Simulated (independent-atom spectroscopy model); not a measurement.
Line intensities are computed for a thin foil, without absorption or detector efficiency. Only a fixed set of main lines is modelled (Kα, Kβ; from Sc Lℓ, Lη, Lα, Lβ1-4,6,15, Lγ1-3; from Gd Mα and Mβ, which are rough), and Siegbahn partners within 80 eV are merged at their weighted mean. Lines under 0.5 % are left out. Conditions: 300 keV beam, spectrum up to 40 keV.

**Question.** Which composition gives this spectrum?

```tsv
energy (keV)	relative intensity
1.979	55.8
2.052	21.6
4.121	3.9
4.529	1.2
4.649	100.0
5.042	44.5
5.062	6.8
5.143	10.5
5.212	0.89
5.384	16.3
5.792	7.4
6.069	4.0
8.041	1.8
9.167	37.1
10.510	2.4
10.708	14.0
10.868	2.9
10.919	6.8
12.513	2.7
12.841	0.60
12.924	0.76
33.034	7.9
33.442	14.6
37.720	1.5
37.801	2.9
38.728	0.93
```

In this model the signal per atom, relative to the largest, is 1.00 for the peak at 1.979, 0.597 for the peak at 4.649.

A. La₂Ir₇
B. La₃Ir
C. LaIr₅
D. La₇Ir₃

**Answer.** B. Assignments: 1.979 Ir Mα1,2, 2.052 Ir Mβ, 4.121 La Lℓ, 4.529 La Lη, 4.649 La Lα1,2, 5.042 La Lβ1, 5.062 La Lβ4, 5.143 La Lβ3, 5.212 La Lβ6, 5.384 La Lβ2,15, 5.792 La Lγ1, 6.069 La Lγ2,3, 8.041 Ir Lℓ, 9.167 Ir Lα1,2, 10.510 Ir Lβ4, 10.708 Ir Lβ1, 10.868 Ir Lβ3, 10.919 Ir Lβ2,15, 12.513 Ir Lγ1, 12.841 Ir Lγ2, 12.924 Ir Lγ3, 33.034 La Kα2, 33.442 La Kα1, 37.720 La Kβ3, 37.801 La Kβ1, 38.728 La Kβ2. Intensity over signal per atom gives Ir 55.8/1.00 ≈ 56, La 100.0/0.597 ≈ 170, in the ratio 1 : 3.
